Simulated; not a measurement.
Input:

Input:
```yaml
crystal:
  lattice:
    - [2.2276022513, -3.7721665165, 0.0]
    - [2.2276022513, 3.7721665165, 0.0]
    - [0.0, 0.0, 4.4889448103]
  atoms:
    - { symbol: Ga, position: [0.655647882, 0.344352118, 0.4144769962] }
    - { symbol: Ga, position: [0.344352118, 0.655647882, 0.5855230038] }
    - { symbol: Ga, position: [0.844352118, 0.155647882, 0.9144769962] }
    - { symbol: Ga, position: [0.155647882, 0.844352118, 0.0855230038] }
kpoints:
  mp_grid: { grid: [11, 11, 9] }
hamiltonian:
  xc: r2scan
  dispersion: d4
  pseudopotentials: { kind: paw }
scf:
  occupations: { method: gaussian, width: 0.1 }
relax:
  f_tol: 0.01
  max_steps: 60
  cell: { stress_tol: 0.015 }
output: { eigenvalues: true }
```

Output (shortened):

```
Pseudopotential: Ga, paw, valence charge 13
Functional definition: r2SCAN
Crystal: 4 atoms, lattice volume = 75.440 Å³
Basis set: ecut = 500 eV, 1885 PW (Γ), exchange–correlation on 128×128×144 points (64 copies of the dense FFT grid, shifted against one another)
Bands: 32, of which v1, the nominal top of the filled ones, is band 26 counted from 1 (25 counted from 0)
Symmetry: 8 space group operations
Space group: Cmce (ITA 64), of the structure as read, at distance tolerance 4.2e-5 Å
k-points: 180 of 1089
SCF iter   1: F=—  HF=-15161.677377 eV  |F-HF|=—  |Δ(HF+E_count)|=         —  Δρ=1.13e-2  dr2=4.08e-2  dr2_τ=5.40e-3  ethr=1.77e-3  ⟨swp⟩=5.5  Hψ=22938  notcnv=0
preconditioner: auto → Kerker (q_TF=auto, 2.564 Å⁻¹)
SCF iter   2: F=—  HF=-15161.703891 eV  |F-HF|=—  |Δ(HF+E_count)|=   2.65e-2  Δρ=3.06e-3  dr2=4.62e-3  dr2_τ=1.21e-4  ethr=7.85e-5  ⟨swp⟩=2.0  Hψ=12720  notcnv=0  defer=240
SCF iter   3: F=—  HF=-15161.703247 eV  |F-HF|=—  |Δ(HF+E_count)|=   6.44e-4  Δρ=2.62e-3  dr2=3.21e-3  dr2_τ=1.01e-5  ethr=8.89e-6  ⟨swp⟩=2.0  Hψ=9120  notcnv=0  defer=240
SCF iter   4: F=—  HF=-15161.702866 eV  |F-HF|=—  |Δ(HF+E_count)|=   3.81e-4  Δρ=8.23e-4  dr2=4.49e-4  dr2_τ=1.68e-6  ethr=6.17e-6  ⟨swp⟩=2.2  Hψ=7390  notcnv=0  defer=240
SCF iter   5: F=—  HF=-15161.702854 eV  |F-HF|=—  |Δ(HF+E_count)|=   1.22e-5  Δρ=2.21e-4  dr2=3.69e-5  dr2_τ=9.96e-8  ethr=8.64e-7  ⟨swp⟩=3.0  Hψ=10236  notcnv=0  defer=240
SCF iter   6: F=—  HF=-15161.702855 eV  |F-HF|=—  |Δ(HF+E_count)|=   1.80e-6  Δρ=2.64e-5  dr2=8.36e-7  dr2_τ=1.15e-8  ethr=7.09e-8  ⟨swp⟩=2.0  Hψ=6606  notcnv=0  defer=240
SCF iter   7: F=-15161.702855 eV  HF=-15161.702856 eV  |F-HF|=1.89e-8  |Δ(HF+E_count)|=   1.61e-7  Δρ=5.89e-6  dr2=5.07e-8  dr2_τ=2.80e-10  ethr=1.92e-10  ⟨swp⟩=9.0  Hψ=28845  notcnv=0
SCF 1 converged in 7 iterations: F = -15161.702855 eV  dr2 = 5.07e-8
relax step   1: F+E_penalty+E_count = -15161.70285549 eV  Δ(F+E_penalty+E_count) = +0.000e0 eV  max|allowed force component| = 3.077e-2 eV/Å  Δτ_max = 0.0000 Å  P = +0.017 GPa  Ω = 75.440 Å³  (7 SCF iters, dr2 threshold 1.00e-7 eV, accepted)
Crystal: 4 atoms, lattice volume = 75.427 Å³
Basis set: ecut = 500 eV, 1893 PW (Γ), exchange–correlation on 128×128×144 points (64 copies of the dense FFT grid, shifted against one another)
iter 1 solved again at ethr=5.44e-8 eV; its pass at ethr=3.10e-3 eV (dr2=2.83e-5 eV) is discarded
SCF iter   1: F=—  HF=-15161.702953 eV  |F-HF|=—  |Δ(HF+E_count)|=         —  Δρ=2.32e-4  dr2=2.83e-5  dr2_τ=1.07e-4  ethr=5.44e-8  ⟨swp⟩=2.0  Hψ=26802  notcnv=0
preconditioner: auto → Kerker (q_TF=auto, 2.564 Å⁻¹)
SCF iter   2: F=—  HF=-15161.703169 eV  |F-HF|=—  |Δ(HF+E_count)|=   2.15e-4  Δρ=1.41e-4  dr2=6.90e-6  dr2_τ=4.24e-8  ethr=5.44e-8  ⟨swp⟩=2.1  Hψ=10183  notcnv=0
SCF iter   3: F=—  HF=-15161.703170 eV  |F-HF|=—  |Δ(HF+E_count)|=   9.27e-7  Δρ=5.64e-5  dr2=1.85e-6  dr2_τ=1.09e-8  ethr=1.33e-8  ⟨swp⟩=1.2  Hψ=5839  notcnv=0
SCF iter   4: F=-15161.703170 eV  HF=-15161.703170 eV  |F-HF|=3.24e-8  |Δ(HF+E_count)|=   3.82e-7  Δρ=1.28e-5  dr2=1.06e-7  dr2_τ=1.06e-9  ethr=2.46e-10  ⟨swp⟩=3.0  Hψ=25086  notcnv=0
SCF 2 converged in 4 iterations: F = -15161.703170 eV  dr2 = 1.06e-7
relax step   2: F+E_penalty+E_count = -15161.70316990 eV  Δ(F+E_penalty+E_count) = -3.144e-4 eV  max|allowed force component| = 5.259e-3 eV/Å  Δτ_max = 0.0021 Å  P = +0.030 GPa  Ω = 75.427 Å³  energy of the carried Pulay correction = +5.795e-6 eV  (4 SCF …
Crystal: 4 atoms, lattice volume = 75.467 Å³
iter 1 solved again at ethr=3.79e-8 eV; its pass at ethr=3.10e-3 eV (dr2=1.97e-5 eV) is discarded
SCF iter   1: F=—  HF=-15161.703037 eV  |F-HF|=—  |Δ(HF+E_count)|=         —  Δρ=2.09e-4  dr2=1.92e-5  dr2_τ=8.78e-5  ethr=3.79e-8  ⟨swp⟩=2.0  Hψ=26892  notcnv=0
preconditioner: auto → Kerker (q_TF=auto, 2.564 Å⁻¹)
SCF iter   2: F=—  HF=-15161.703228 eV  |F-HF|=—  |Δ(HF+E_count)|=   1.91e-4  Δρ=1.33e-4  dr2=6.59e-6  dr2_τ=2.71e-8  ethr=3.69e-8  ⟨swp⟩=2.2  Hψ=10410  notcnv=0
SCF iter   3: F=—  HF=-15161.703229 eV  |F-HF|=—  |Δ(HF+E_count)|=   1.13e-6  Δρ=6.46e-5  dr2=2.31e-6  dr2_τ=8.26e-9  ethr=1.27e-8  ⟨swp⟩=1.0  Hψ=5766  notcnv=0
SCF iter   4: F=—  HF=-15161.703230 eV  |F-HF|=—  |Δ(HF+E_count)|=   5.16e-7  Δρ=1.02e-5  dr2=8.53e-8  dr2_τ=9.41e-10  ethr=4.44e-9  ⟨swp⟩=2.0  Hψ=6845  notcnv=0
SCF iter   5: F=-15161.703230 eV  HF=-15161.703230 eV  |F-HF|=2.05e-9  |Δ(HF+E_count)|=   4.37e-8  Δρ=3.23e-6  dr2=5.97e-9  dr2_τ=1.54e-10  ethr=3.71e-11  ⟨swp⟩=5.0  Hψ=21893  notcnv=0
SCF 3 converged in 5 iterations: F = -15161.703230 eV  dr2 = 5.97e-9
relax step   3: F+E_penalty+E_count = -15161.70322967 eV  Δ(F+E_penalty+E_count) = -5.977e-5 eV  max|allowed force component| = 2.583e-3 eV/Å  Δτ_max = 0.0019 Å  P = -0.008 GPa  Ω = 75.467 Å³  energy of the carried Pulay correction = -1.149e-5 eV  (5 SCF …
Crystal: 4 atoms, lattice volume = 75.457 Å³
iter 1 solved again at ethr=4.28e-10 eV; its pass at ethr=3.10e-3 eV (dr2=2.23e-7 eV) is discarded
SCF iter   1: F=—  HF=-15161.703234 eV  |F-HF|=—  |Δ(HF+E_count)|=         —  Δρ=1.44e-5  dr2=2.27e-7  dr2_τ=2.61e-7  ethr=4.28e-10  ⟨swp⟩=2.0  Hψ=26819  notcnv=0
preconditioner: auto → Kerker (q_TF=auto, 2.564 Å⁻¹)
SCF iter   2: F=—  HF=-15161.703235 eV  |F-HF|=—  |Δ(HF+E_count)|=   8.32e-7  Δρ=9.46e-6  dr2=9.46e-8  dr2_τ=3.62e-10  ethr=4.28e-10  ⟨swp⟩=2.9  Hψ=10424  notcnv=0
SCF iter   3: F=—  HF=-15161.703235 eV  |F-HF|=—  |Δ(HF+E_count)|=   5.01e-9  Δρ=3.40e-6  dr2=8.99e-9  dr2_τ=1.53e-10  ethr=1.82e-10  ⟨swp⟩=3.0  Hψ=10472  notcnv=0
SCF iter   4: F=-15161.703235 eV  HF=-15161.703235 eV  |F-HF|=2.51e-10  |Δ(HF+E_count)|=   3.68e-9  Δρ=1.19e-6  dr2=8.19e-10  dr2_τ=1.76e-11  ethr=3.08e-12  ⟨swp⟩=3.0  Hψ=26000  notcnv=0
SCF 4 converged in 4 iterations: F = -15161.703235 eV  dr2 = 8.19e-10
relax step   4: F+E_penalty+E_count = -15161.70323471 eV  Δ(F+E_penalty+E_count) = -5.047e-6 eV  max|allowed force component| = 8.789e-4 eV/Å  Δτ_max = 0.0000 Å  P = +0.001 GPa  Ω = 75.457 Å³  energy of the carried Pulay correction = -7.253e-6 eV  (4 SCF …
Crystal: 4 atoms, lattice volume = 75.457 Å³
iter 1 solved again at ethr=2.85e-7 eV; its pass at ethr=3.10e-3 eV (dr2=1.48e-4 eV) is discarded
SCF iter   1: F=—  HF=-15161.703236 eV  |F-HF|=—  |Δ(HF+E_count)|=         —  Δρ=3.44e-5  dr2=1.84e-8  dr2_τ=1.22e-8  ethr=2.85e-7  ⟨swp⟩=2.2  Hψ=33938  notcnv=0
preconditioner: auto → Kerker (q_TF=auto, 2.564 Å⁻¹)
SCF iter   2: F=—  HF=-15161.703246 eV  |F-HF|=—  |Δ(HF+E_count)|=   9.33e-6  Δρ=1.75e-5  dr2=6.14e-9  dr2_τ=3.41e-8  ethr=3.54e-11  ⟨swp⟩=3.1  Hψ=14511  notcnv=0
SCF iter   3: F=—  HF=-15161.703248 eV  |F-HF|=—  |Δ(HF+E_count)|=   2.36e-6  Δρ=5.01e-6  dr2=5.36e-10  dr2_τ=2.78e-9  ethr=1.18e-11  ⟨swp⟩=2.0  Hψ=10454  notcnv=0
SCF iter   4: F=—  HF=-15161.703248 eV  |F-HF|=—  |Δ(HF+E_count)|=   2.09e-7  Δρ=2.94e-7  dr2=4.54e-11  dr2_τ=3.60e-12  ethr=1.03e-12  ⟨swp⟩=2.0  Hψ=10457  notcnv=0
SCF iter   5: F=—  HF=-15161.703248 eV  |F-HF|=—  |Δ(HF+E_count)|=  2.02e-10  Δρ=1.64e-7  dr2=1.74e-11  dr2_τ=5.54e-13  ethr=1.00e-12  ⟨swp⟩=1.0  Hψ=5760  notcnv=0
SCF iter   6: F=-15161.703248 eV  HF=-15161.703248 eV  |F-HF|=1.82e-12  |Δ(HF+E_count)|=  4.18e-11  Δρ=4.68e-8  dr2=1.37e-12  dr2_τ=1.08e-14  ethr=1.00e-12  ⟨swp⟩=4.2  Hψ=26477  notcnv=0
SCF 5 converged in 6 iterations: F = -15161.703248 eV  dr2 = 1.37e-12
relax step   5: F+E_penalty+E_count = -15161.70324829 eV  Δ(F+E_penalty+E_count) = -1.357e-5 eV  max|allowed force component| = 8.787e-4 eV/Å  Δτ_max = 0.0000 Å  P = +0.001 GPa  Ω = 75.457 Å³  stress off target by 1.27e-2 GPa  SCF on the basis re-selected at …
basis re-selected at this cell: Δ(F+E_penalty+E_count) = -1.357e-5 eV, ΔP = +0.000 GPa vs the last step
the relaxation is at rest under the 8 symmetry operations that the run kept from its start: a minimum is not shown …
SCF converged after 6 iterations
Stability not checked: this state was not tested for a lower state beside it, because too few of the mixer's solves of this state at the end of the SCF gave a …
Free energy (F): -15161.703248 eV
Harris-Foulkes:  -15161.703248 eV  (|F-HF|=1.82e-12)
Internal energy: -15161.699407 eV  (E = F + TS)
E sigma→0 (E₀):  -15161.701328 eV
Entropy (-TS):   -0.003842 eV (-0.960 meV/atom)
Fermi energy:    9.429565 eV
--- Per-component energies (eV) ---
  E_band       = -185.968330
  E_kinetic    = 460.730362
  E_local      = -7504.000114  (includes V_loc(G=0)·N_el)
  E_nonlocal   = 1698.898685
  E_hartree    = 3533.719844
  E_xc         = -250.974233
  E_vxc        = -240.657797  (∫ρ·V_xc dr)
  E_paw        = -8004.914448  (= ΣΔE_a)
  E_vpaw       = -1681.478762  (= ΣTr[D̂ρ^β])
  E_aug_tail   = -0.000173  (compensation charges beyond the density's cutoff)
  E_vtau       = 13.099690  (kinetic-family band-sum trace: ∫τ·v_τ [+ j·A + Jᵃ·Aᵃ] dr)
  E_ewald      = -5091.911981
  E_disp       = -0.635068  (pairwise vdW)
  E_core_change = -2.612279  (= ΣΔE_core)
  E_smearing   = -0.003842  (= −TS)
  E_closure    =  0.000000  (closes the sum)
  Σ components = -15161.703248   (vs F -15161.703248, Δ=0.00e0)
  [band-id]    e_kinetic+e_local+e_nonlocal+2·e_hartree+e_vxc+e_vpaw+e_augmentation_tail+e_vtau = -185.968421   (vs E_band -185.968330, Δ=-9.04e-5)
--- Forces (eV/Å), atoms counted from 1 ---
  atom   1  Ga     0.00000000     0.00087868     0.00039725
  atom   2  Ga     0.00000000    -0.00087868    -0.00039725
  atom   3  Ga     0.00000000    -0.00087868     0.00039725
  atom   4  Ga     0.00000000     0.00087868    -0.00039725
  max |Σ_I F_I| component: 2.78e-17 eV/Å
--- Stress (GPa, compression-positive) ---
       -0.003076       0.000000       0.000000
        0.000000       0.012658       0.000000
        0.000000       0.000000      -0.006629
  P = ⅓ Tr σ = 0.0010 GPa (0.010 kbar)
--- Band table (eV; the first three rows and the last of 180) ---
  k-point 0: bands = ["-6.2976", "-6.2847", "-6.2414", "-6.2284", "-6.2126", "-6.1882", "-6.1142", "-6.0563", "-6.0275", "-6.0042", "-5.9923", "-5.9902", "-5.9704", "-5.9354", "-5.9004", "-5.8494", "-5.7847", "-5.7839", "-5.7433", "-5.6586", "-2.4289", …
  k-point 1: bands = ["-6.2908", "-6.2906", "-6.2365", "-6.2359", "-6.2123", "-6.1821", "-6.1158", "-6.0842", "-6.0128", "-6.0120", "-6.0001", "-5.9799", "-5.9560", "-5.9266", "-5.9150", "-5.8366", "-5.7839", "-5.7834", "-5.7447", "-5.6631", "-2.3312", …
  k-point 2: bands = ["-6.2949", "-6.2702", "-6.2493", "-6.2402", "-6.2107", "-6.1780", "-6.1195", "-6.0980", "-6.0491", "-6.0436", "-5.9665", "-5.9534", "-5.9400", "-5.9229", "-5.9167", "-5.8152", "-5.7831", "-5.7815", "-5.7490", "-5.6769", "-2.0376", …
  k-point 179: bands = ["-6.3228", "-6.3021", "-6.2320", "-6.2210", "-6.2204", "-6.2033", "-6.1686", "-6.1393", "-6.0449", "-6.0063", "-5.9451", "-5.9393", "-5.8886", "-5.8843", "-5.8731", "-5.8557", "-5.7834", "-5.7683", "-5.7349", "-5.7181", "0.8540", …
--- Relaxed structure (4 steps of the walk, 4 accepted, 1 SCFs on fresh bases) ---
  F+E_penalty+E_count = -15161.70324829 eV   max|allowed force component| = 8.787e-4 eV/Å   (the final SCF, on the basis selected at the relaxed cell)
  cell:  # Å, volume = 75.4572 Å³
    - [2.220526695599743, -3.77706199318008, 1.3156128488540794e-19]
    - [2.220526695599743, 3.77706199318008, 1.315612848853787e-19]
    - [2.6511525864998357e-19, 0.0, 4.498427199462958]
  atoms:
    - { symbol: Ga, position: [0.6558846937849738, 0.3441153062150262, 0.41525690838977597] }
    - { symbol: Ga, position: [0.3441153062150262, 0.6558846937849738, 0.5847430916102243] }
    - { symbol: Ga, position: [0.8441153062150264, 0.1558846937849736, 0.9152569083897759] }
    - { symbol: Ga, position: [0.1558846937849736, 0.8441153062150264, 0.08474309161022416] }
```

Cost: very roughly 5 core-minutes on shared cores.

The r²SCAN+D4 relaxation kept the symmetry of its start. The pairwise dispersion correction was not fitted to metals. Scalar-relativistic: spin–orbit coupling is off unless named, which matters more the heavier the elements.

Potentials: the later of the program's two PAW sets.

The program is a plane-wave DFT code.
